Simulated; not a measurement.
BaF2:
```xyz
6
Lattice="4.3575 0.0000 0.0000 -2.1788 3.7737 0.0000 0.0000 0.0000 5.9962" Properties=species:S:1:pos:R:3 pbc="T T T"
Ba     0.0000     2.5158     1.4990
Ba     2.1788     1.2579     4.4971
F      0.0000     0.0000     2.9981
F      0.0000     0.0000     0.0000
F      2.1788     1.2579     1.4990
F      0.0000     2.5158     4.4971
```

Relaxed with PBEsol. Special points in fractions of this cell's reciprocal vectors: Γ (0.000, 0.000, 0.000); M (0.500, 0.000, 0.000); K (0.333, 0.333, 0.000); A (0.000, 0.000, 0.500); L (0.500, 0.000, 0.500); H (0.333, 0.333, 0.500).

**Question.** List the band energies nearest the valence-band maximum at these points for DFT-PBEsol with spin–orbit coupling with PAW potentials.

**Answer.** In eV from the valence-band maximum; about four levels below and three above (degenerate sets whole), none deeper than 8.9 eV; points with the same levels are listed once.

```tsv
k	below	above
Γ	-0.20 -0.20 0.00 0.00	6.27 6.27 6.83 6.83
M	-0.50 -0.50 -0.16 -0.16	7.09 7.09 7.32 7.32
K	-0.70 -0.70 -0.70 -0.70 -0.20 -0.20	5.98 5.98 7.76 7.76
A	-0.49 -0.49 -0.49 -0.49	8.25 8.25 8.25 8.25
L	-0.59 -0.59 -0.59 -0.59	7.56 7.56 7.56 7.56
H	-0.62 -0.62 -0.62 -0.62	7.71 7.71 7.71 7.71
```

Space group P6_3/mmc. The first step of the workflow began from a Materials Project structure, measured or hypothetical; the Crystallography Open Database copy checked does not list it. It is not the phase usual at ambient conditions (space group No. 225). The cell was relaxed with PBEsol under the symmetry of its start; whether a distortion lowers the energy is not shown.

Potentials: the later of the program's two PAW sets.
